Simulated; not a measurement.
A starting guess for SiS$_{2}$:

```yaml
crystal:
  lattice:
    - [4.41878, 0.00000, 0.00000]
    - [0.00000, 5.39309, 0.00000]
    - [0.00000, 0.00000, 3.36673]
  atoms:
    - { symbol: Si, position: [0.00000, 0.00000, 0.00000] }
    - { symbol: Si, position: [0.50000, 0.50000, 0.50000] }
    - { symbol: S, position: [0.20040, 0.37870, 0.00000] }
    - { symbol: S, position: [0.70040, 0.12130, 0.50000] }
    - { symbol: S, position: [0.29960, 0.87870, 0.50000] }
    - { symbol: S, position: [0.79960, 0.62130, 0.00000] }
```

### Question
What pressure and largest force component does DFT-PBEsol with PAW potentials find here?

### Answer
26.4 GPa and 2.69 eV/Å.

### Question
Cell and atoms are relaxed under the start's symmetry. What changes?

### Answer
The volume grows by 24.2 % and the energy changes by -652 meV/atom; space group Pnnm. Structure at the end of this first relaxation, on a coarse k-mesh:
```yaml
crystal:
  lattice:
    - [5.27276, 0.00000, 0.00000]
    - [0.00000, 5.70600, 0.00000]
    - [0.00000, 0.00000, 3.31109]
  atoms:
    - { symbol: Si, position: [0.00000, 0.00000, 0.00000] }
    - { symbol: Si, position: [0.50000, 0.50000, 0.50000] }
    - { symbol: S, position: [0.26335, 0.34960, 0.00000] }
    - { symbol: S, position: [0.76335, 0.15040, 0.50000] }
    - { symbol: S, position: [0.23665, 0.84960, 0.50000] }
    - { symbol: S, position: [0.73665, 0.65040, 0.00000] }
```

A made-up cell: these elements were put on the sites of a structure type; neither database checked (COD, Materials Project) lists it. COD files the formula under space group No. 72, 122, so this cell is another polymorph or a model. Its standing as an ambient phase is unchecked. The cell was relaxed with PBEsol under the symmetry of its start; whether a distortion lowers the energy is not shown.

Potentials: the later of the program's two PAW sets.
